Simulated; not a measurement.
The relaxation started from an entry of Materials Project.

A relaxed structure of TiNi, neither the B2 nor the B19′ phase of the known alloy. These are PBEsol (plane waves to 420 eV, PAW, scalar-relativistic) values and carry that method's errors.

```
CELL_PARAMETERS angstrom
     -3.06111     3.06111     5.57972
      3.06111    -3.06111     5.57972
      3.06111     3.06111    -5.57972
ATOMIC_POSITIONS crystal
  Ti 0.72562 0.72562 0.00000
  Ti 0.27438 0.27438 0.00000
  Ti 0.75000 0.25000 0.50000
  Ti 0.25000 0.75000 0.50000
  Ti 0.00000 0.50000 0.50000
  Ti 0.50000 0.00000 0.50000
  Ti 0.50000 0.50000 0.00000
  Ti 0.00000 0.00000 0.00000
  Ni 0.09773 0.09773 0.45149
  Ni 0.90227 0.90227 0.54851
  Ni 0.09773 0.64624 0.00000
  Ni 0.90227 0.35376 0.00000
  Ni 0.64624 0.64624 0.54851
  Ni 0.35376 0.35376 0.45149
  Ni 0.64624 0.09773 0.00000
  Ni 0.35376 0.90227 0.00000
```

### Question
Find the space group and the Wyckoff positions (tolerance 0.01 Å).

### Answer
Space group I4/mmm (No. 139); a = b = 6.122 Å, c = 11.159 Å, α = β = γ = 90.00°

```
atom  site  symmetry       x       y       z
----  ----  --------  ------  ------  ------
Ti      4e       4mm  0.0000  0.0000  0.2744
Ti      4d      -4m2  0.0000  0.5000  0.2500
Ti      4c      mmm.  0.0000  0.5000  0.0000
Ti      2b     4/mmm  0.0000  0.0000  0.5000
Ti      2a     4/mmm  0.0000  0.0000  0.0000
Ni     16m       ..m  0.2257  0.2257  0.1280
```

### Question
Give the shortest distances between elements (the closest pairs, up to four, under 3.6 Å).

### Answer
Ni–Ti 2.42 Å; Ti–Ti 2.52 Å; Ni–Ni 2.75 Å.

```json
{
 "volume_per_atom": "13.07 Å³",
 "band_gap": "zero (metallic)",
 "Density of states at the Fermi level": "about 1.2 states/eV/atom (0.05 eV Fermi–Dirac broadening, 9×9×9 k-mesh)",
 "magnetic_moment": "net 0.02 μB/atom, weakly spin-polarised"
}
```

The starting moments were not kept: only a weak spin polarisation is left, 0.36 μB per 16-atom cell. Another magnetic state may lie lower.

The run could not lose the symmetry of its start.
